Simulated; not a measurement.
Input file for the unnamed code:

Unnamed-code input:
```yaml
crystal:
  lattice:
    - [2.8932087339, 0.0, 0.0]
    - [0.0, 2.8932087339, 0.0]
    - [0.0, 0.0, 2.8932087339]
  atoms:
    - { symbol: Al, position: [0.5, 0.5, 0.5] }
    - { symbol: Ni, position: [0.0, 0.0, 0.0] }
kpoints:
  mp_grid: { grid: [14, 14, 14] }
  band_path:
    path:
      - [[0.0, 0.0, 0.0], [0.0, 0.5, 0.0], [0.5, 0.5, 0.0], [0.0, 0.0, 0.0], [0.5, 0.5, 0.5], [0.0, 0.5, 0.0]]  # Γ-X-M-Γ-R-X
      - [[0.5, 0.5, 0.5], [0.5, 0.5, 0.0]]  # R-M
    npoints: 18
basis: { xc_grid: 2 }
hamiltonian:
  xc: pbe
  pseudopotentials: { kind: paw }
scf:
  n_extra_bands: 8
  convergence: { dr2_threshold: 0.0000000001 }
  occupations: { method: gaussian, width: 0.1 }
checkpoint: { write: metal.run }
output:
  forces: true
  stress: true
  eigenvalues: true
  cutoff_correction: 700 eV
  dos:
    e_range: [-15.0, 12.0]
    de: 0.05
    nscf_kmesh: { grid: [21, 21, 21] }
    projected: { site_lists: { cell: [Al, Ni] } }
```

Output (shortened):

```
Pseudopotentials: kind: paw
Pseudopotential: Al, paw, valence charge 3
Pseudopotential: Ni, paw, valence charge 18
Functional definition: PBE
Crystal: 2 atoms, lattice volume = 24.218 Å³
Basis set: ecut = 420 eV, 461 PW (Γ), exchange–correlation on 40×40×40 points (8 copies of the dense FFT grid, shifted against one another)
Bands: 19, of which v1, the nominal top of the filled ones, is band 11 counted from 1 (10 counted from 0)
Symmetry: 48 space group operations
Space group: Pm-3m (ITA 221), of the structure as read, at distance tolerance 2.9e-5 Å
k-points: 120 of 2744
Initial wavefunctions: pseudopotential atomic-orbital guess
Eigensolver: davidson
Functional: x = pbe(κ = 0.804, μ = 0.2195149727645171), c = pbe(β = 0.06672455060314922)
SCF iter   1: F=—  HF=-6378.531322 eV  |F-HF|=—  |Δ(HF+E_count)|=         —  Δρ=1.62e-3  dr2=3.68e-4  ethr=1.77e-3  ⟨swp⟩=5.0  Hψ=10146  notcnv=0  defer=76
all-band conjugate gradients solve this SCF's bands
preconditioner: auto → none
SCF iter   2: F=—  HF=-6378.531392 eV  |F-HF|=—  |Δ(HF+E_count)|=   7.05e-5  Δρ=9.48e-4  dr2=1.53e-4  ethr=1.75e-6  ⟨swp⟩=2.2  Hψ=4338  notcnv=0  defer=94
SCF iter   3: F=—  HF=-6378.531410 eV  |F-HF|=—  |Δ(HF+E_count)|=   1.73e-5  Δρ=4.68e-5  dr2=3.23e-7  ethr=7.30e-7  ⟨swp⟩=1.0  Hψ=1952  notcnv=0  defer=94
SCF iter   4: F=—  HF=-6378.531469 eV  |F-HF|=—  |Δ(HF+E_count)|=   5.96e-5  Δρ=1.29e-5  dr2=1.38e-8  ethr=1.54e-9  ⟨swp⟩=2.0  Hψ=2791  notcnv=0  defer=94
SCF iter   5: F=—  HF=-6378.531469 eV  |F-HF|=—  |Δ(HF+E_count)|=   9.11e-9  Δρ=1.79e-6  dr2=4.47e-10  ethr=6.59e-11  ⟨swp⟩=2.0  Hψ=2631  notcnv=0  defer=94
SCF iter   6: F=-6378.531469 eV  HF=-6378.531469 eV  |F-HF|=1.64e-11  |Δ(HF+E_count)|=  5.91e-11  Δρ=5.18e-7  dr2=2.38e-11  ethr=1.00e-12  ⟨swp⟩=7.9  Hψ=9001  notcnv=0
SCF 1 converged in 6 iterations: F = -6378.531469 eV  dr2 = 2.38e-11
NSCF: frozen V_eff on 110 k-points
NSCF: frozen V_eff on 286 k-points
SCF converged after 6 iterations
Free energy (F): -6378.531469 eV
Harris-Foulkes:  -6378.531469 eV  (|F-HF|=1.64e-11)
Internal energy: -6378.526301 eV  (E = F + TS)
E sigma→0 (E₀):  -6378.528885 eV
Entropy (-TS):   -0.005168 eV (-2.584 meV/atom)
Estimated correction to a cutoff of 700 eV: -0.002760 eV
Fermi energy:    13.741229 eV
--- Per-component energies (eV) ---
  E_band       = -340.002707
  E_kinetic    = 310.570904
  E_local      = -4464.448586  (includes V_loc(G=0)·N_el)
  E_nonlocal   = 647.761278
  E_hartree    = 1920.797544
  E_xc         = -126.070488
  E_vxc        = -140.354411  (∫ρ·V_xc dr)
  E_paw        = -2100.400057  (= ΣΔE_a)
  E_vpaw       = -535.127145  (= ΣTr[D̂ρ^β])
  E_aug_tail   = 0.000487  (compensation charges beyond the density's cutoff)
  E_ewald      = -2566.737383
  E_smearing   = -0.005168  (= −TS)
  E_closure    = 0.000000  (closes the sum)
  Σ components = -6378.531469   (vs F -6378.531469, Δ=0.00e0)
  [band-id]    e_kinetic+e_local+e_nonlocal+2·e_hartree+e_vxc+e_vpaw+e_augmentation_tail = -340.002385   (vs E_band -340.002707, Δ=3.22e-4)
--- Forces (eV/Å), atoms counted from 1 ---
  atom   1  Al     0.00000000     0.00000000     0.00000000
  atom   2  Ni     0.00000000     0.00000000     0.00000000
  max |Σ_I F_I| component: 0.0 eV/Å
--- Stress (GPa, compression-positive) ---
       -0.000517       0.000000       0.000000
        0.000000      -0.000517       0.000000
        0.000000       0.000000      -0.000517
  P = ⅓ Tr σ = -0.0005 GPa (-0.005 kbar)
  The stress holds the Pulay correction. Without it, at fixed plane waves, as pw.x and ABINIT print it: P = -0.0629 GPa
  The stress includes an estimate of the error left by incomplete SCF convergence (largest component -0.0002 GPa).
--- Band table (eV; the first three rows and the last of 120) ---
  k-point 0: bands = ["-89.5123", "-49.9142", "-49.9142", "-49.9142", "2.6982", "10.5949", "10.5949", "12.2640", "12.2640", "12.2640", "19.1944", "19.1944", "19.1944", "21.8140", "21.8140", "27.2511", "34.2786", "34.2786", "34.2786"]
  k-point 1: bands = ["-89.5122", "-49.9152", "-49.9141", "-49.9141", "2.7914", "10.5873", "10.6168", "12.2233", "12.2233", "12.2683", "18.2277", "19.3176", "19.3176", "21.8198", "22.6799", "27.5843", "33.2861", "33.2861", "34.2882"]
  k-point 2: bands = ["-89.5120", "-49.9183", "-49.9139", "-49.9139", "3.0696", "10.5399", "10.6789", "12.1137", "12.1137", "12.2803", "16.6446", "19.6756", "19.6756", "21.8366", "23.9107", "28.6483", "31.6085", "31.6085", "33.7129"]
  k-point 119: bands = ["-89.5084", "-49.9319", "-49.9319", "-49.9319", "9.7263", "9.7263", "9.7263", "12.8154", "12.8154", "15.7413", "15.7413", "15.7413", "17.3419", "18.1718", "18.1718", "18.1718", "21.2927", "40.4235", "40.4235"]
  band table: 19 of 19 bands, residual norms ≤ 1.0e-3 eV
```

Cost: around 10 core-seconds (rough) on shared cores.

The PBE relaxation kept the symmetry of its start. No spin polarisation was allowed.

Potentials: the later of the program's two PAW sets.

The unnamed code is a plane-wave DFT program.
